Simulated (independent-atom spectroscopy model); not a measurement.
# AlPd₂: photoelectron survey

Material: AlPd₂, density 9.237 g/cm³ (from a DFT-relaxed cell). Simulated survey. Each area is atoms × Dirac-Hartree-Slater cross section × dipole angular factor (unpolarised light) × TPP-2M mean free path, with flat transmission and tabulated elemental binding energies, so there are no chemical shifts. The TPP-2M gap parameter is set to 0, which shortens the paths if the solid is an insulator. Listed are full shells bound by more than 14 eV, with kinetic energy above 150 eV and area above 1 % of the strongest (a doublet is listed only if both partners pass the cuts on binding and kinetic energy, and then whole if its stronger partner passes 1 %); Auger lines and the 2s levels of N, O and F are left out, and shallow levels are bands in real solids.

Conditions: photon energy 1253.6 eV, 45° between source and analyser.

```
binding energy (eV)  assignment  relative intensity
               50.9    Pd 4p3/2                12.7
               55.7    Pd 4p1/2                 6.5
               72.6       Al 2p                 3.7
               87.1       Pd 4s                 5.6
              117.8       Al 2s                 3.8
              335.2    Pd 3d5/2               100.0
              340.5    Pd 3d3/2                68.4
              532.3    Pd 3p3/2                54.4
              559.9    Pd 3p1/2                26.1
              671.6       Pd 3s                15.8
```
